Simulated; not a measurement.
According to plane-wave PAW LDA, TaS$_{2}$ in the hexagonal phase (P6_3/mmc; Ta on 2a, S on 4f, Ta on 2b, S on 4f) relaxes to a = 3.283 Å, c = 22.796 Å. Ta on 2a has 6 nearest neighbours from 2.44 Å (octahedral); S on 4f has 3 nearest neighbours from 2.44 Å (trigonal pyramidal); Ta on 2b has 6 nearest neighbours from 2.44 Å (trigonal prismatic); S on 4f has 3 nearest neighbours from 2.44 Å (trigonal pyramidal). Its formation energy from the elements is -1.16 eV/atom, with no fitted shifts.

Electronic character: metallic (no gap).

The bulk modulus is 47.6 GPa.

The start of the workflow was typed in or built on a structure type; the Crystallography Open Database files this formula in space group No. 194, but the cells were not matched. It is not the phase usual at ambient conditions (space group No. 164). The LDA relaxation kept the symmetry of its start; whether a distortion lowers the energy is not shown. The run is not spin-polarised. A crystal of weakly bound layers computed without a dispersion correction: the cell and the soft elastic constants depend strongly on that. The references are the lowest solids computed at this level, not always the standard phases. Spin–orbit coupling is left out wherever it is not named.

Potentials: the earlier of the program's two PAW sets. The files were generated under PBE; for other functionals the program regenerates the frozen cores, and for LDA and PBEsol the local potential too.
